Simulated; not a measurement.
The relaxed structure here is a generated cell of W2C: the first start was made by placing the elements on the sites of a structure type, and the end was not matched to a known phase here, so it may be hypothetical.

A relaxed structure of W₂C. Space group I4₁/amd (No. 141), AFLOW prototype A2B_tI24_141_2e_e (as in HfGa2). These are PBE (plane waves to 420 eV, PAW, scalar-relativistic) values and carry that method's errors.

```cif
data_C8W16
_chemical_formula_sum 'W16 C8'
_space_group_name_H-M_alt 'I41/amd :1'
_space_group_IT_number 141
_space_group_name_Hall 'I 4bw 2bw -1bw'
_cell_length_a 3.51953
_cell_length_b 3.51953
_cell_length_c 26.05624
_cell_angle_alpha 90.000
_cell_angle_beta 90.000
_cell_angle_gamma 90.000
loop_
_atom_site_label
_atom_site_type_symbol
_atom_site_symmetry_multiplicity
_atom_site_Wyckoff_symbol
_atom_site_fract_x
_atom_site_fract_y
_atom_site_fract_z
_atom_site_occupancy
W1 W 8 e 0.00000 0.00000 0.24847 1
W2 W 8 e 0.00000 0.00000 0.41827 1
C1 C 8 e 0.00000 0.00000 0.06093 1
```
(The calculation used a cell of 12 atoms; values per cell refer to that cell.)

Volume per atom: 13.45 Å³
Band gap: no gap (metallic)
Density of states at the Fermi level: about 0.40 states/eV/atom (0.05 eV Fermi–Dirac broadening, 15×15×15 k-mesh)
Shortest distances: C–W 2.34 Å; W–W 2.49 Å; C–C 3.18 Å
k-mesh: 15×15×15

Band energies at high-symmetry points (eV from the Fermi level; labels of this space group; no spin-orbit coupling), from −5 eV up to 1.5 eV:

```tsv
point	energies
Γ	-4.16 -4.02 -3.93 -2.86 -2.82 -2.77 -2.75 -2.75 -2.47 -2.47 -2.13 -1.45 -1.45 -1.19 -1.11 -1.11 -0.98 -0.17 0.14 0.22 0.59 0.61 0.61 0.93 0.96 0.97 0.97
X	-4.48 -4.48 -4.00 -4.00 -4.00 -4.00 -3.74 -3.74 -3.68 -3.68 -3.60 -3.60 -3.15 -3.15 -1.83 -1.83 -0.79 -0.79 -0.57 -0.57 -0.10 -0.10 0.64 0.64 1.06 1.06 1.31 1.31 1.36 1.36
P	-4.48 -4.48 -4.00 -4.00 -4.00 -4.00 -3.72 -3.72 -3.71 -3.71 -3.60 -3.60 -3.15 -3.15 -1.83 -1.83 -0.82 -0.82 -0.50 -0.50 -0.14 -0.14 0.64 0.64 1.13 1.13 1.25 1.25 1.36 1.36
N	-4.93 -4.89 -4.64 -4.50 -4.32 -4.16 -3.74 -3.70 -3.50 -3.37 -3.01 -2.89 -2.15 -2.10 -1.87 -0.83 -0.68 -0.45 -0.30 -0.27 -0.18 -0.14 0.15 0.34 0.41 0.65 0.87 0.98 1.21 1.34
M	-3.91 -3.91 -3.47 -3.47 -3.03 -3.03 -2.66 -2.66 -2.55 -2.55 -1.60 -1.60 -1.56 -1.56 -0.77 -0.77 -0.49 -0.49 -0.13 -0.13 -0.05 -0.05 0.79 0.79
S	-4.93 -4.88 -4.67 -4.49 -4.31 -4.14 -3.85 -3.53 -3.51 -3.45 -3.00 -2.87 -2.15 -2.10 -1.88 -0.84 -0.58 -0.57 -0.38 -0.21 -0.16 -0.15 0.19 0.33 0.42 0.73 0.94 1.02 1.08 1.34
S0	-4.93 -4.88 -4.67 -4.49 -4.31 -4.14 -3.85 -3.53 -3.51 -3.45 -3.00 -2.87 -2.15 -2.10 -1.88 -0.84 -0.58 -0.57 -0.38 -0.21 -0.16 -0.15 0.19 0.33 0.42 0.73 0.94 1.02 1.08 1.34
R	-4.48 -4.48 -4.01 -4.01 -4.00 -4.00 -3.74 -3.74 -3.69 -3.69 -3.60 -3.60 -3.15 -3.15 -1.83 -1.83 -0.78 -0.78 -0.58 -0.58 -0.10 -0.10 0.64 0.64 1.07 1.07 1.29 1.29 1.39 1.39
```

No spin polarisation in the result.

The run could not lose the symmetry of its start: the end is stationary, and may be a saddle point rather than a minimum.
